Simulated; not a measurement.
Relaxed candidate structures of MnO:

A. Fm-3m (No. 225), cF8, rock salt type; a = b = c = 4.4501 Å, α = β = γ = 90.00°; O 4a (0.000, 0.000, 0.000); Mn 4b (0.500, 0.500, 0.500); ferromagnetic

B. P4₂/mmc (No. 131), tP4; a = 2.999 Å, b = 2.999 Å, c = 5.196 Å, α = 90.00°, β = 90.00°, γ = 90.00°; Mn 2d (0.500, 0.000, 0.000); O 2f (0.500, 0.500, 0.250); ferromagnetic

Task: Put the candidates in order of energy per atom, lowest first, for r2SCAN (plane waves to 500 eV, PAW, scalar-relativistic).

Result: A (reference, the lowest of the structures calculated here), B (+0.13 eV/atom)

Each run could gain symmetry but not lose that of its start, so entries can be saddle points. From databases, or of a type measured for this composition: Fm-3m, cF8, rock salt type, ferromagnetic; the others are generated cells (placed on structure types, drawn at random, substituted or restacked) that were not matched to a known phase here. Each structure is listed in the lowest spin state found for it. Energies are at zero temperature and pressure, without zero-point motion. Spin states reached: ferromagnetic; spin orders were not searched systematically. r2SCAN tends to overstate moments in metals. Real MnO is an antiferromagnetic insulator. The d or f electrons are treated with no Hubbard U. A magnetic insulating state can be missed without it.
